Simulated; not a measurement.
CmGe (space group Fm-3m, from a cell of ThGe)

The computed numbers are results of PBEsol, scalar-relativistic (collinear spin) in a plane-wave PAW code at 420 eV, 10×10×10 k-mesh, Gaussian smearing of 0.05 eV. The datasets are the program's generated set soft_2.

```
Cm Ge
1.0
     0.00000    2.92814    2.92814
     2.92814    0.00000    2.92814
     2.92814    2.92814    0.00000
Cm Ge
1 1
Direct
  0.50000 0.50000 0.50000
  0.00000 0.00000 0.00000
```

The cell came from substitution into a structure type; whether the compound takes it is for experiment to say.

Magnetic state: ferromagnetic, site spin moments Cm 6.62; Ge -0.09 μB.

The cell is relaxed to zero pressure at this level.

Path: Γ–X–U | K–Γ–L–W–X, with Γ = (0.000, 0.000, 0.000), X = (0.500, 0.000, 0.500), U = (0.625, 0.250, 0.625), K = (0.375, 0.375, 0.750), L = (0.500, 0.500, 0.500), W = (0.500, 0.250, 0.750) in reciprocal vectors of the calculation's cell.

Task: Is it a metal or an insulator, and if it has a gap, where are the band edges on this path?

Result: A metal: bands cross the Fermi level.

Levels between -3 and 3 eV from the Fermi level at the path's named points:
| point | spin | below E_F (eV) | above E_F (eV) |
| --- | --- | --- | --- |
| Γ | up | -2.52 -2.52 -2.52 -2.33 -2.09 -2.09 -2.09 | 1.72 1.72 1.72 2.87 2.87 |
| Γ | down |  | 0.41 0.41 0.41 1.26 1.73 1.73 1.73 2.56 2.56 2.56 |
| X | up | -2.42 -2.42 -2.26 -2.23 -2.20 -2.20 -2.13 -0.89 -0.32 | 1.77 1.77 |
| X | down | -0.53 | 0.33 0.36 0.36 1.44 1.50 1.54 1.54 1.69 |
| U and K | up | -2.55 -2.34 -2.25 -2.23 -2.19 -2.17 -2.13 -1.50 -0.96 | 0.26 2.01 |
| U and K | down | -1.45 -0.56 -0.04 | 1.07 1.43 1.44 1.55 1.56 1.69 2.07 |
| L | up | -2.28 -2.28 -2.25 -2.16 -2.16 -2.08 -2.05 -1.00 -1.00 |  |
| L | down | -0.64 -0.64 | 1.23 1.37 1.37 1.60 1.60 1.71 1.74 |
| W | up | -2.58 -2.30 -2.30 -2.22 -2.22 -2.13 -2.13 -0.93 -0.91 -0.91 |  |
| W | down | -1.30 -0.52 -0.52 | 1.29 1.29 1.51 1.51 1.61 1.69 1.90 |

Without a U the 5f levels of Cm lie too near the Fermi level, so their share of the states there, and what hangs on it, is overstated. No spin–orbit coupling, a notable omission for heavy elements. The run wasn't fully tested for a lower electronic state. Site moments are of spin, integrated over atomic spheres. No antiparallel order was tried.

Cost: the run behind this (2 atoms in its input, 2 SCF iterations) took 2.4 s of wall time on 4 threads (processor not recorded). The program was a development build.
